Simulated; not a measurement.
A starting guess for ScMo3C:

```xyz
5
Lattice="4.1423 0.0000 0.0000 0.0000 4.1423 0.0000 0.0000 0.0000 4.1423" Properties=species:S:1:pos:R:3 pbc="T T T"
Sc     0.0000     0.0000     0.0000
Mo     0.0000     2.0711     2.0711
Mo     2.0711     0.0000     2.0711
Mo     2.0711     2.0711     0.0000
C      2.0711     2.0711     2.0711
```

Task: What pressure does DFT-PBE with PAW potentials find here?

Result: 14.7 GPa.

Task: Cell and atoms are relaxed under the start's symmetry. What changes?

Result: The volume grows by 6.3 % and the energy changes by -39 meV/atom; space group Pm-3m. Structure at the end of this first relaxation, on a coarse k-mesh:
```xyz
5
Lattice="4.2271 0.0000 0.0000 0.0000 4.2271 0.0000 0.0000 0.0000 4.2271" Properties=species:S:1:pos:R:3 pbc="T T T"
Sc     0.0000     0.0000     0.0000
Mo     0.0000     2.1136     2.1136
Mo     2.1136     0.0000     2.1136
Mo     2.1136     2.1136     0.0000
C      2.1136     2.1136     2.1136
```

The start of the workflow was typed in or built on a structure type; neither database checked (COD, Materials Project) lists it. Whether it is the stable phase at ambient conditions was not checked. The PBE relaxation kept the symmetry of its start; whether a distortion lowers the energy is not shown. The run is not spin-polarised.

Potentials: the later of the program's two PAW sets.
